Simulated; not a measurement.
**Data sheet: HfSO (DFT)**

HfSO:
```
CELL_PARAMETERS angstrom
      5.64594     0.00000     0.00000
      0.00000     5.64594     0.00000
      0.00000     0.00000     5.64594
ATOMIC_POSITIONS crystal
  Hf 0.68007 0.81993 0.18007
  Hf 0.81993 0.18007 0.68007
  Hf 0.18007 0.68007 0.81993
  Hf 0.31993 0.31993 0.31993
  S  0.91755 0.41755 0.08245
  S  0.58245 0.58245 0.58245
  S  0.41755 0.08245 0.91755
  S  0.08245 0.91755 0.41755
  O  0.40575 0.59425 0.09425
  O  0.09425 0.40575 0.59425
  O  0.90575 0.90575 0.90575
  O  0.59425 0.09425 0.40575
```

Space group P2_13 (No. 198); conventional cell a = 5.6459 Å, b = 5.6459 Å, c = 5.6459 Å, α = 90.00°, β = 90.00°, γ = 90.00°.

Method: DFT-PBEsol with PAW potentials. The cell and atoms are relaxed at this level. Other levels are named where they apply.

Cell and energy:

```
Item                                                           Value
-----------------------------------------------------  -------------
Volume per atom                                             15.00 Å³
Density                                                   8.36 g/cm³
Formation energy from the elements (no fitted shifts)  -2.57 eV/atom
```

Electronic structure:

```
Property                                                                                          Result
----------------------------------------  --------------------------------------------------------------
Band gap                                                                              2.75 eV (indirect)
Valence-band maximum                                                                                at Γ
Conduction-band minimum                   on the Γ–R line, 79 % of the way from Γ (8 equivalent valleys)
Smallest direct gap on the standard path                                                         3.48 eV
Electron effective mass                                           0.82, 0.89, 0.89 mₑ (principal values)
HSE06 gap on the PBEsol cell                                                                     3.99 eV
Gap with spin–orbit coupling                                                                     2.64 eV
```

Mechanics:

```
Quantity                                                                                     Result
-----------------------------------------------------------  --------------------------------------
Bulk modulus (Birch–Murnaghan fit)                                                          150 GPa
Pressure derivative B′                                                                          4.5
Elastic constants (relaxed ions, GPa)                              C11 = 228, C12 = 112, C44 = 62.1
Mechanical stability                                         stable (all eigenvalues of C positive)
Hill bulk and shear moduli                                                         150 and 60.4 GPa
Young's modulus                                                                             160 GPa
Poisson's ratio                                                                                0.32
Debye temperature from the elastic constants                                                  364 K
Piezoelectric stress constants (proper, relaxed ions, C/m²)                 e14 = e25 = e36 = -0.61
```

Phonons:

```
Item                                                                       Value
--------------------------------------------------  ----------------------------
Highest zone-centre frequency (without LO–TO term)                      595 cm⁻¹
Zone-centre stability                                     no imaginary mode at Γ
Dynamical stability on the path                     stable (no imaginary branch)
Zero-point energy                                                  54.0 meV/atom
Vibrational entropy at 300 K                             23.5 J/(K·mol of atoms)
```

The workflow started from a Materials Project entry (that database holds measured and hypothetical structures alike); the Crystallography Open Database copy checked does not list it. Its standing as an ambient phase is unchecked. Symmetry was held in the PBEsol relaxation. No spin polarisation was allowed. Signs of piezoelectric constants follow the polarity of the cell as given. The references are the lowest solids computed at this level, not always the standard phases (solids in place of the gases). Spin–orbit coupling is left out wherever it is not named.

Potentials: the earlier of the program's two PAW sets. The files were generated under PBE; for other functionals the program regenerates the frozen cores, and for LDA and PBEsol the local potential too.
